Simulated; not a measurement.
GaN (zinc blende, F-43m) under volume change, the unnamed program at the PBEsol level (PAW), scaled uniformly.

| V (Å³/atom) | E − E(relaxed) (meV/atom) | P (GPa) | gap on the k-mesh (eV) |
|---|---|---|---|
| 10.353 | 64.0 | 21.80 | 2.30 |
| 10.694 | 26.9 | 13.32 | 2.09 |
| 11.036 | 6.4 | 6.12 | 1.89 |
| 11.377 | 0.0 | -0.01 | 1.70 |
| 11.718 | (withheld) | (withheld) | (withheld) |
| 12.059 | 21.7 | -9.66 | 1.33 |
| 12.401 | (withheld) | (withheld) | (withheld) |

Q: What belongs in the gaps?

A: 
- 12.401, E − E(relaxed) (meV/atom): 46.4
- 12.401, P (GPa): -13.42
- 12.401, gap on the k-mesh (eV): 1.16
- 11.718, E − E(relaxed) (meV/atom): 5.7
- 11.718, P (GPa): -5.23
- 11.718, gap on the k-mesh (eV): 1.51

Q: What does a third-order Birch–Murnaghan fit give for V₀, B₀ and B′?

A: V₀ = 11.38 Å³/atom, B₀ = 188 GPa, B′ = 4.4.

Q: How does the gap respond to pressure near equilibrium?

A: dE_g/d ln V ≈ -6.3 eV, so dE_g/dP = −(dE_g/d ln V)/B₀ ≈ 34 meV/GPa (for the gap sampled on this mesh).

The cell was relaxed with PBEsol under the symmetry of its start. Scalar-relativistic: spin–orbit coupling is off unless named, which matters more the heavier the elements.

Potentials: the later of the program's two PAW sets.
